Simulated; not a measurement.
BeTe:
Space group P6₃mc (No. 186); a = 3.9477 Å, b = 3.9477 Å, c = 6.5193 Å, α = 90.00°, β = 90.00°, γ = 120.00°

```json
[
 {"atom": "Be", "site": "2b", "symmetry": "3m.", "x": "0.3333", "y": "0.6667", "z": "0.0008"},
 {"atom": "Te", "site": "2b", "symmetry": "3m.", "x": "0.3333", "y": "0.6667", "z": "0.3742"}
]
```

Relaxed at zero pressure with DFT-PBEsol with PAW potentials.

The volume is raised by 9 % and shape and atoms relax at that volume. What pressure results, and how do the axes share the change?

-4.4 GPa; a 3.0 %, b 3.0 %, c 2.8 %; the energy rises by 29 meV/atom.

The gap sampled on the k-mesh is 2.11 eV before. And after?

2.25 eV.

Give the new structure.


Space group P6₃mc (No. 186); a = b = 4.0649 Å, c = 6.7024 Å, α = β = 90.00°, γ = 120.00°

```json
[
 {"atom": "Be", "site": "2b", "symmetry": "3m.", "x": "0.3333", "y": "0.6667", "z": "0.0004"},
 {"atom": "Te", "site": "2b", "symmetry": "3m.", "x": "0.3333", "y": "0.6667", "z": "0.3746"}
]
```

The phase is kept; no other phase was compared at this pressure.

Space group P6_3mc (wurtzite). The workflow started from a Materials Project entry (that database holds measured and hypothetical structures alike); the Crystallography Open Database copy checked does not list it. COD files the formula under space group No. 216. Its standing as an ambient phase is unchecked. The PBEsol relaxation kept the symmetry of its start; its stability against distortions is not shown here. Spin–orbit coupling is left out wherever it is not named.

Potentials: the later of the program's two PAW sets.
